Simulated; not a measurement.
The calculation used DFT PBE, scalar-relativistic, plane waves, PAW. Settings: cutoff 420 eV, Γ-centred meshes spaced at most about 0.3 Å⁻¹, and about 0.25 Å⁻¹ or finer for metals (2π included), Gaussian smearing. No spin polarisation.

Formation energies are uncorrected and refer to the elements' standard structures at the same level.

All energies are static (0 K, no zero-point motion). The k mesh leaves some 4 meV/atom of noise in the energy of each metallic cell. Spin–orbit coupling, which can matter for Ir, is left out.

The competitors are the elements and 1 reference phase of this chemical system (from databases or known types: SrIr2), relaxed at the same level; other known phases may be missing.

Question: Find a crystal containing Sr and Ir that lies within 0.1 eV/atom of the hull of database phases or under it, and is metallic.

Answer: Sr4Ir, space group Pm-3m (No. 221), at -0.092 eV/atom against the elements, with no gap on its mesh. Around Sr on a site of symmetry 4/mmm lie 2 Ir at 3.00 Å and 12 Sr at 4.24 Å; Sr on a site of symmetry m-3m is surrounded by 12 Sr at 4.24 Å; Ir is surrounded by 6 Sr at 3.00 Å.

```cif
data_structure
_symmetry_space_group_name_H-M 'Pm-3m'
_symmetry_Int_Tables_number 221
_cell_length_a 5.9923
_cell_length_b 5.9923
_cell_length_c 5.9923
_cell_angle_alpha 90.000
_cell_angle_beta 90.000
_cell_angle_gamma 90.000
_cell_volume 215.17
loop_
_atom_site_label
_atom_site_type_symbol
_atom_site_symmetry_multiplicity
_atom_site_Wyckoff_symbol
_atom_site_fract_x
_atom_site_fract_y
_atom_site_fract_z
_atom_site_occupancy
Sr1 Sr 3 c 0.00000 0.50000 0.50000 1
Sr2 Sr 1 a 0.00000 0.00000 0.00000 1
Ir1 Ir 1 b 0.50000 0.50000 0.50000 1
```

The lowest competing mixture:

```csv
phase,space group,source,share of atoms,ΔE_f (eV/atom)
Sr,-,element,0.7000,0.000
SrIr2,Fd-3m (No. 227),COD,0.3000,-0.255
```

The candidate lies 16 meV/atom below it (15 meV/atom from unrounded values). The candidate matches no cell in the subsets of the Crystallography Open Database and the Materials Project at hand. So it is stable against the phases compared, though an unlisted phase or errors of the functional could undo that. Checks: no imaginary mode at Γ (other wave vectors untested). The answer needn't be unique; the calculation gave this one.
